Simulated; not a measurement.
With r²SCAN (plane waves, PAW), YGe in the orthorhombic phase (Cmcm; Y on 4c, Ge on 4c) relaxes to a = 4.285 Å, b = 10.731 Å, c = 3.954 Å. Its formation energy from the elements is -1.00 eV/atom, with no fitted shifts.

Electronic character: metallic (no gap).

The first step of the workflow began from a Materials Project structure, measured or hypothetical; the Crystallography Open Database copy checked does not list it. Whether it is the stable phase at ambient conditions was not checked. The cell was relaxed with r²SCAN under the symmetry of its start; whether a distortion lowers the energy is not shown. The run is not spin-polarised. The references are the lowest solids computed at this level, not always the standard phases. Spin–orbit coupling is left out wherever it is not named.

Potentials: the earlier of the program's two PAW sets. The files were generated under PBE; for other functionals the program regenerates the frozen cores, and for LDA and PBEsol the local potential too.
